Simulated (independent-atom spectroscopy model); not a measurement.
X-ray reflectivity of Ag / CuO / InP

Calculated: specular X-ray reflectivity by Parratt recursion with Névot-Croce roughness and Henke factors; no beam divergence or background; θ is the grazing angle of incidence, not 2θ. Photon energy 10000 eV; layers from the top.

| layer | density (g/cm³) | thickness (nm) | roughness of its top (nm) |
| --- | --- | --- | --- |
| Ag | 10.02 | 55 | 0.95 |
| CuO | 5.81 | 14.6 | 0.27 |
| InP | 4.81 | substrate | 0.2 |

(θ (°), log₁₀ R): (0.060, -0.01), (0.070, -0.01), (0.080, -0.01), (0.090, -0.02), (0.100, -0.02), (0.110, -0.02), (0.120, -0.02), (0.130, -0.02), (0.140, -0.03), (0.150, -0.03), (0.160, -0.03), (0.170, -0.03), (0.180, -0.04), (0.190, -0.04), (0.200, -0.04), (0.210, -0.04), (0.220, -0.05), (0.230, -0.05), (0.240, -0.06), (0.250, -0.06), (0.260, -0.07), (0.270, -0.07), (0.280, -0.08), (0.290, -0.09), (0.300, -0.10), (0.310, -0.12), (0.320, -0.14), (0.330, -0.18), (0.340, -0.26), (0.350, -0.41), (0.360, -0.57), (0.370, -0.76), (0.380, -0.80), (0.390, -1.01), (0.400, -1.11), (0.410, -1.07), (0.420, -1.24), (0.430, -1.45), (0.440, -1.40), (0.450, -1.37), (0.460, -1.52), (0.470, -1.76), (0.480, -1.77), (0.490, -1.64), (0.500, -1.66), (0.510, -1.90), (0.520, -2.20), (0.530, -2.01), (0.540, -1.83), (0.550, -1.91)

The reflectivity stays below one half from 0.35° on. Away from its ends the grid shows 4 minima deeper than 0.02 in log₁₀ R, and log₁₀ R is -1.9 at 0.55°.
